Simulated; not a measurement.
A starting guess for AlZnInO4:

```
CELL_PARAMETERS angstrom
      1.63721     0.94524     8.63570
     -1.63721     0.94524     8.63570
      0.00000    -1.89048     8.63570
ATOMIC_POSITIONS crystal
  In 0.00000 0.00000 0.00000
  Al 0.21710 0.21710 0.21710
  Zn 0.78290 0.78290 0.78290
  O  0.12820 0.12820 0.12820
  O  0.87180 0.87180 0.87180
  O  0.29280 0.29280 0.29280
  O  0.70720 0.70720 0.70720
```

Problem. What pressure and largest force component does plane-wave PAW PBE find here?

Solution. 4.7 GPa and 3.32 eV/Å.

Problem. Cell and atoms are relaxed under the start's symmetry. What changes?

Solution. The volume grows by 1.1 % and the energy changes by -144 meV/atom; space group R3m. Structure at the end of this first relaxation, on a coarse k-mesh:
```
CELL_PARAMETERS angstrom
      1.64611     0.95038     8.64035
     -1.64611     0.95038     8.64035
      0.00000    -1.90077     8.64035
ATOMIC_POSITIONS crystal
  In 0.99547 0.99547 0.99547
  Al 0.21288 0.21288 0.21288
  Zn 0.78167 0.78167 0.78167
  O  0.13959 0.13959 0.13959
  O  0.87960 0.87960 0.87960
  O  0.28596 0.28596 0.28596
  O  0.70484 0.70484 0.70484
```

The cell is a constructed one: a structure type filled with these elements; neither database checked (COD, Materials Project) lists it. Whether it is the stable phase at ambient conditions was not checked. Symmetry was held in the PBE relaxation; its stability against distortions is not shown here.

Potentials: the earlier of the program's two PAW sets.
